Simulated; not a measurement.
Relaxed candidate structures of W$_{2}$C:

A. Cmmm (No. 65), oS6; a = 3.1288 Å, b = 9.8887 Å, c = 2.8871 Å, α = β = γ = 90.00°; C 2c (0.000, 0.500, 0.500); W 4i (0.000, 0.354, 0.000)

B. P-62m (No. 189), hP9; a = b = 6.3981 Å, c = 3.0069 Å, α = β = 90.00°, γ = 120.00°; W 3f (0.000, 0.252, 0.000); W 3g (0.409, 0.409, 0.500); C 1b (0.000, 0.000, 0.500); C 2c (0.333, 0.667, 0.000)

C. P4/mmm (No. 123), tP3; a = b = 2.971 Å, c = 4.224 Å, α = β = γ = 90.00°; C 1d (0.500, 0.500, 0.500); W 1b (0.000, 0.000, 0.500); W 1c (0.500, 0.500, 0.000)

D. P-31m (No. 162), hP9, AFLOW prototype AB2_hP9_162_ad_k (as in V2N); a = b = 5.201 Å, c = 4.737 Å, α = β = 90.00°, γ = 120.00°; W 6k (0.332, 0.332, 0.248); C 1a (0.000, 0.000, 0.000); C 2d (0.333, 0.667, 0.500)

E. Pm (No. 6), mP9; a = 5.3600 Å, b = 2.8705 Å, c = 7.3257 Å, α = 90.00°, β = 103.64°, γ = 90.00°

Problem. Rank these by energy per atom (lowest first), as PBEsol (plane waves to 420 eV, PAW, scalar-relativistic) gives it.

Solution. D (reference), C (+0.20 eV/atom), E (+0.25 eV/atom), B (+0.60 eV/atom), A (+0.89 eV/atom)

The lowest structure calculated, Pbcn, oP12, is not among these; it lies 0.02 eV/atom below the lowest of them. Probably no minimum, since a slightly shaken restart fell lower: P-62m, hP9 (by 0.35 eV/atom, to Pm). Each run could gain symmetry but not lose that of its start, so entries can be saddle points. All of these are generated cells (placed on structure types, drawn at random, substituted or restacked) that were not matched to a known phase here. The real structure of this composition may not be among these. Static energies at zero pressure. Each cell has its own k-point mesh; energy differences are given only to the digits this allows. No spin polarisation in the result.
